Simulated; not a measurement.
## Settings compared: Rb2PdBr6

Input:

```yaml
crystal:
  lattice:
    - [0.0, 4.969417, 4.969417]
    - [4.969417, 0.0, 4.969417]
    - [4.969417, 4.969417, 0.0]
  atoms:
    - { symbol: Pd, position: [0.0, 0.0, 0.0] }
    - { symbol: Rb, position: [0.25, 0.25, 0.25] }
    - { symbol: Rb, position: [0.75, 0.75, 0.75] }
    - { symbol: Br, position: [0.75, 0.25, 0.25] }
    - { symbol: Br, position: [0.25, 0.75, 0.25] }
    - { symbol: Br, position: [0.25, 0.75, 0.75] }
    - { symbol: Br, position: [0.75, 0.25, 0.75] }
    - { symbol: Br, position: [0.25, 0.25, 0.75] }
    - { symbol: Br, position: [0.75, 0.75, 0.25] }
  symmetry: { tolerance: 0.0003 }
kpoints:
  mp_grid: { grid: [3, 3, 3], shift: [0, 0, 0] }
magnetization:
  spin_polarized: false
scf:
  occupations: { method: fermi_dirac }
hamiltonian:
  pseudopotentials: { kind: paw }
  xc: pbe
basis:
  ecutwfc: 420
output:
  forces: true
  stress: true
  eigenvalues: true
  write_density: true
  write_potential: true
  elf: true
  volumetric_format: npy
```

Launch command:

```bash
dft run input.yaml --threads 1 --pin off --max-ram 2560MiB --backend cpu --events-out ev --progress --plain --runs-dir out
```

Origin of the cell: a database entry, scaled a little.

The smearing width isn't typed, so it takes its default of 0.1 eV.

Output of this run (shortened):

```
Pseudopotentials: kind: paw
Pseudopotential: Pd, paw, valence charge 18, recommended cutoff 420 eV (normal), Pd.paw
Pseudopotential: Rb, paw, valence charge 9, recommended cutoff 420 eV (normal), Rb.paw
Pseudopotential: Br, paw, valence charge 7, recommended cutoff 420 eV (normal), Br.paw
Functional definition: PBE
  exchange = pbe_x(kappa = kappa, mu = beta*pi^2/3)
  correlation = pbe_c(beta = beta)
Crystal: 9 atoms, lattice volume = 245.441 Å³
Basis set: ecut = 420 eV, 4813 PW (Γ), exchange–correlation on 96×96×96 points (8 copies of the dense FFT grid, shifted against one another)
Bands: 48, of which v1, the nominal top of the filled ones, is band 39 counted from 1 (38 counted from 0)
Symmetry: 48 space group operations
Space group: Fm-3m (ITA 225), of the structure as read, at distance tolerance 1.9e-3 Å
[… 7 lines left out …]
Initial density: superposition of atomic densities (neutral atoms: chi_scale 0, normalization atom), corrected by the library's trained network
Functional: x = pbe(κ = 0.804, μ = 0.219515), c = pbe(β = 0.066725)
SCF iter   1: F=—  HF=-30214.858672 eV  Δρ=2.48e-3  dr2=2.08e-2  defer=4
SCF iter   2: F=—  HF=-30214.858507 eV  Δρ=8.94e-4  dr2=3.18e-3  defer=4
SCF iter   3: F=—  HF=-30214.858456 eV  Δρ=1.91e-4  dr2=1.96e-4  defer=4
SCF iter   4: F=—  HF=-30214.858464 eV  Δρ=5.42e-5  dr2=1.01e-5  defer=4
SCF iter   5: F=—  HF=-30214.858306 eV  Δρ=1.37e-5  dr2=8.72e-7  defer=4
SCF iter   6: F=-30214.858306 eV  HF=-30214.858306 eV  Δρ=3.32e-6  dr2=2.75e-8
SCF 1 converged in 6 iterations: F = -30214.858306 eV  dr2 = 2.75e-8
SCF converged after 6 iterations
Free energy (F): -30214.858306 eV
Harris-Foulkes:  -30214.858306 eV  (|F-HF|=2.24e-8)
Internal energy: -30214.819443 eV  (E = F + TS)
E sigma→0 (E₀):  -30214.838875 eV
Entropy (-TS):   -0.038863 eV (-4.318 meV/atom)
Fermi energy:    5.213400 eV
--- Per-component energies (eV) ---
  E_band       = -554.974824
  E_kinetic    = 1702.739541
  E_local      = -6042.620591  (includes V_loc(G=0)·N_el)
  E_nonlocal   = 985.236901
  E_hartree    = 2190.166660
  E_xc         = -2018.405154
  E_vxc        = -1109.304830  (∫ρ·V_xc dr)
  E_paw        = -22465.502218  (= ΣΔE_a)
  E_vpaw       = -471.361170  (= ΣTr[D̂ρ^β])
  E_aug_tail   = 0.000238  (compensation charges beyond the density's cutoff)
  E_ewald      = -4566.434820
  E_smearing   = -0.038863  (= −TS)
  Σ components = -30214.858306   (vs F -30214.858306, Δ=0.00e0)
--- Forces (eV/Å), atoms counted from 1 ---
  atom   1  Pd    -0.000000     0.000000     0.000000
  atom   2  Rb    -0.000000    -0.000000     0.000000
  atom   3  Rb    -0.000000    -0.000000     0.000000
  atom   4  Br    -0.138404    -0.000000    -0.000000
  atom   5  Br    -0.000000    -0.138404    -0.000000
  atom   6  Br     0.138404     0.000000     0.000000
  atom   7  Br    -0.000000     0.138404     0.000000
  atom   8  Br    -0.000000    -0.000000    -0.138404
  atom   9  Br    -0.000000     0.000000     0.138404
  max |Σ_I F_I| component: 1.39e-16 eV/Å
--- Stress (GPa, compression-positive) ---
        4.500050      -0.000000       0.000000
       -0.000000       4.500050       0.000000
       -0.000000       0.000000       4.500050
  P = ⅓ Tr σ = 4.5000 GPa (45.000 kbar)
```

The same input was run again with these changes:

1. `hamiltonian.pseudopotentials` { kind: paw } → { kind: nc }; `scf.lower_state_search` default → light
2. `hamiltonian.hubbard` default → { sites: [{ species: Pd, l: d, u_eff: 2.0 }], double_counting: fll }
3. `crystal.symmetry` { tolerance: 0.0003 } → { detect: false }
4. `kpoints.mp_grid.grid` [3, 3, 3] → [2, 2, 2]; `scf.occupations.method` fermi_dirac → cold; `scf.occupations.width` default → 0.3

```json
{"run": "base", "end": "converged", "SCF iterations": "6", "P (GPa)": "4.50", "max force component (eV/Å)": "0.138", "gap on mesh (eV)": "–", "moment (μB)": "–", "ΔE(σ→0) (meV/atom)": "0"}
{"run": "1", "end": "converged", "SCF iterations": "11", "P (GPa)": "3.98", "max force component (eV/Å)": "0.331", "gap on mesh (eV)": "–", "moment (μB)": "–", "ΔE(σ→0) (meV/atom)": "–"}
{"run": "2", "end": "converged", "SCF iterations": "10", "P (GPa)": "4.52", "max force component (eV/Å)": "0.106", "gap on mesh (eV)": "–", "moment (μB)": "–", "ΔE(σ→0) (meV/atom)": "–"}
{"run": "3", "end": "converged", "SCF iterations": "6", "P (GPa)": "4.50", "max force component (eV/Å)": "0.138", "gap on mesh (eV)": "–", "moment (μB)": "–", "ΔE(σ→0) (meV/atom)": "0.00"}
{"run": "4", "end": "converged", "SCF iterations": "8", "P (GPa)": "4.60", "max force component (eV/Å)": "0.132", "gap on mesh (eV)": "–", "moment (μB)": "–", "ΔE(σ→0) (meV/atom)": "9.50"}
```

Energies are compared only where functional, datasets, charge and starting cell are the same.

Not properties of the system: run 4 (too coarse or loose: `kpoints.mp_grid.grid` = [2, 2, 2], `scf.occupations.width` = 0.3).

Caveats of the base run: the k mesh is coarse if the cell is a metal.

Run 1: the cutoff lies below the datasets' advice.
Run 4: wide smearing.

Time of the base run: 7 s of wall time on 1 CPU thread(s) of a shared host, from the program's own first density.
